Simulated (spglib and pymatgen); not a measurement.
Simulated powder pattern, Cu Kα1, λ = 1.54056 Å (kinematic, ideal powder, no thermal factors, no anomalous dispersion; the 14 strongest lines at most, above 1 %, up to 2θ = 90°):

```tsv
2θ (°)	I/Imax (%)
28.36	100
32.87	65
47.17	46
55.96	42
58.68	16
68.92	7.3
76.14	17
78.49	20
87.73	16
```

Q: Which structure gives this pattern?
A. LiH, Fm-3m (No. 225), a = b = c = 4.0172 Å, α = β = γ = 90.00°
B. LiBr, Fm-3m (No. 225), a = b = c = 5.4454 Å, α = β = γ = 90.00°
C. TlBr, Pm-3m (No. 221), a = b = c = 3.9999 Å, α = β = γ = 90.00°
D. Li2S, Fm-3m (No. 225), a = b = c = 5.6703 Å, α = β = γ = 90.00°

A: B, LiBr, Fm-3m (No. 225), a = b = c = 5.4454 Å, α = β = γ = 90.00°

Other candidates: LiH, DFT-relaxed, Materials Project mp-23703; TlBr, DFT-relaxed, Materials Project mp-22875; Li2S, DFT-relaxed, Materials Project mp-1153.

Coordinates from mp-23259 of the Materials Project (computed, not measured). (spglib and pymatgen; tolerance 0.01 Å.)
